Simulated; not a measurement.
Polymorphs of Os, each relaxed with DFT-PBEsol with PAW potentials:

A: hcp (Mg type) (P6_3/mmc)
a = 2.7286 Å, b = 2.7286 Å, c = 4.3096 Å, α = 90.00°, β = 90.00°, γ = 120.00°

```json
[
 {"atom": "Os", "site": "2d", "symmetry": "-6m2", "x": "0.6667", "y": "0.3333", "z": "0.2500"}
]
```

B: diamond (Fd-3m)
a = 5.5011 Å, b = 5.5011 Å, c = 5.5011 Å, α = 90.00°, β = 90.00°, γ = 90.00°

```
atom  site  symmetry       x       y       z
----  ----  --------  ------  ------  ------
Os      8b      -43m  0.5000  0.5000  0.5000
```

Question: Put the candidates in order of energy per atom at 0 K, lowest first, for PBEsol.

Answer: A (+0 meV/atom), B (+1502 meV/atom)

Typed or built starts, not in the databases checked: B. Not the usual ambient phase: B. All cells were relaxed under the symmetry of their starts (and spin orders); stability against distortions was not tested throughout. Rows with no word on spin ran without spin polarisation. Scalar-relativistic: spin–orbit coupling is off unless named, which matters more the heavier the elements.

Energies hold the estimated change up to a 700 eV cutoff; steps of a few meV lie near the error of the meshes.

Potentials: the earlier of the program's two PAW sets. The files were generated under PBE; for other functionals the program regenerates the frozen cores, and for LDA and PBEsol the local potential too.
